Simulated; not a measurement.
TiPbO3 (P4mm), relaxed and computed with several functionals (plane waves, PAW).

| functional | a (Å) | c (Å) | V (Å³/atom) | gap (eV) |
|---|---|---|---|---|
| PBEsol | 3.861 | 4.259 | 12.70 | 1.70 |
| HSE06 | 3.808 | 4.686 | 13.59 | 3.21 |
| PBE | 3.839 | 4.780 | 14.09 | 1.97 |
| r²SCAN | 3.842 | 4.486 | 13.24 | 2.15 |

Built on a structure type that need not be the filed one of that space group: TiPbO3, P4mm (Ti on 1b, Pb on 1a, O on 1b, O on 2c). Relaxed far from the usual cell of the phase: TiPbO3, P4mm (Ti on 1b, Pb on 1a, O on 1b, O on 2c) with HSE06; TiPbO3, P4mm (Ti on 1b, Pb on 1a, O on 1b, O on 2c) with PBE; TiPbO3, P4mm (Ti on 1b, Pb on 1a, O on 1b, O on 2c) with r²SCAN. All cells were relaxed under the symmetry of their starts (and spin orders); stability against distortions was not tested throughout. Rows with no word on spin ran without spin polarisation. Spin–orbit coupling is left out wherever it is not named.

Potentials: the later of the program's two PAW sets.

The program is a plane-wave DFT code.
